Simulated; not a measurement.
Mo:
```
Mo
1.0
    3.10614     0.00000     0.00000
   -1.55307     2.69000     0.00000
    0.00000     0.00000    30.00000
Mo
2
Cartesian
  0.00000   1.79333  14.19470
  1.55307   0.89667  15.80530
```
Free-standing layer in the xy plane with vacuum along z and no interaction between images.

Relaxed with PBE. Special points in fractions of this cell's reciprocal vectors: Γ (0.000, 0.000, 0.000); M (0.500, 0.000, 0.000); K (0.333, 0.333, 0.000).

Task: List the band energies nearest the Fermi level at these points for plane-wave PAW PBE with spin–orbit coupling.

Result: In eV from the Fermi level; about four levels below and three above (degenerate sets whole), none deeper than 8.9 eV; points with the same levels are listed once.

```
k                    below                above
-  -----------------------  -------------------
Γ  -2.08 -2.08 -0.81 -0.81  0.21 0.21 2.17 2.17
M  -1.84 -1.84 -0.52 -0.52  0.05 0.05 1.36 1.36
K  -1.03 -1.03 -0.95 -0.95  0.11 0.11 2.30 2.30
```

Space group P-3m1 (buckled honeycomb). The layer was typed in or built on a layer type; whether it exists free-standing was not checked. Symmetry was held in the PBE relaxation; whether a distortion lowers the energy is not shown. The workflow began spin-polarised and lost its moments.

Potentials: the later of the program's two PAW sets.
